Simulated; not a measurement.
Co3NiB:
```
CELL_PARAMETERS angstrom
      3.75744     0.00000     0.00000
      0.00000     3.75744     0.00000
      0.00000     0.00000     3.75744
ATOMIC_POSITIONS crystal
  Co 0.50000 0.50000 0.00000
  Co 0.00000 0.50000 0.50000
  Co 0.50000 0.00000 0.50000
  Ni 0.00000 0.00000 0.00000
  B  0.50000 0.50000 0.50000
```
The run is spin-polarised; directions of the spins, atom by atom: ↑ ↑ ↑ ↑ 0.

Relaxed with r²SCAN. Special points in fractions of this cell's reciprocal vectors: Γ (0.000, 0.000, 0.000); X (0.000, 0.500, 0.000); M (0.500, 0.500, 0.000); R (0.500, 0.500, 0.500).

Q: List the band energies nearest the Fermi level at these points for r²SCAN in a plane-wave PAW code.

A: In eV from the Fermi level; about four levels below and three above (degenerate sets whole), none deeper than 8.9 eV; points with the same levels are listed once.

```json
[
 {"k": "Γ ↑", "below": "-1.50 -1.50 -1.50 -1.34 -1.34 -1.20", "above": "5.34 7.25 7.25"},
 {"k": "X ↑", "below": "-1.80 -1.77 -1.50 -1.42", "above": "1.37 1.37 5.66"},
 {"k": "M ↑", "below": "-0.84 -0.58 -0.58 -0.04", "above": "2.92 7.83 7.83"},
 {"k": "R ↑", "below": "-1.41 -1.41 -0.59 -0.59 -0.59", "above": "2.30 2.30 2.30"},
 {"k": "Γ ↓", "below": "-0.92 -0.92 -0.92 -0.30 -0.30", "above": "0.20 1.09 1.09 1.09"},
 {"k": "X ↓", "below": "-0.53 -0.53 -0.47 -0.36", "above": "0.27 0.27 1.09"},
 {"k": "M ↓", "below": "-1.19 -0.92 -0.09 -0.09", "above": "0.09 0.77 0.85"},
 {"k": "R ↓", "below": "-1.40 -1.40 -1.40 -0.85 -0.85 -0.85", "above": "0.33 0.33 0.33"}
]
```

Space group Pm-3m (anti-perovskite). The start of the workflow was typed in or built on a structure type; neither database checked (COD, Materials Project) lists it. Whether it is the stable phase at ambient conditions was not checked. The cell was relaxed with r²SCAN under the symmetry of its start; whether a distortion lowers the energy is not shown. The final state is ferromagnetic, chosen from 3 collinear starts compared on coarse meshes (ties went to the first, and starts can fall back to one state), not a proven ground state. Its formation energy is positive at this level, so the cell may be metastable or incomplete. Other orbital occupations within this spin state were not tried.

Potentials: the earlier of the program's two PAW sets. The files were generated under PBE; for other functionals the program regenerates the frozen cores, and for LDA and PBEsol the local potential too.
